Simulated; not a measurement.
GaAs:
Space group F-43m (No. 216); a = b = c = 5.603 Å, α = β = γ = 90.00°

```csv
atom,site,symmetry,x,y,z
Ga,4a,-43m,0.0000,0.0000,0.0000
As,4c,-43m,0.2500,0.2500,0.2500
```
(The calculation used a cell of 2 atoms; values per cell refer to that cell.)

Relaxed with LDA.

Task: Give the optical modes at the zone centre with their infrared activity from DFPT, LDA in a plane-wave PAW code.

Result: Transverse frequencies, without the LO–TO term; a row sums one degenerate level.

| ω (cm⁻¹) | degeneracy | IR ((D/Å)²/amu) | activity | symmetry |
|---|---|---|---|---|
| 269 | 3 | 8.13 | IR | T2 |

Task: How high does the top mode go among those that the LO–TO term moves?

Result: 286 cm⁻¹ for q along x.

The LDA relaxation kept the symmetry of its start.

Potentials: the earlier of the program's two PAW sets. The files were generated under PBE; for other functionals the program regenerates the frozen cores, and for LDA and PBEsol the local potential too.
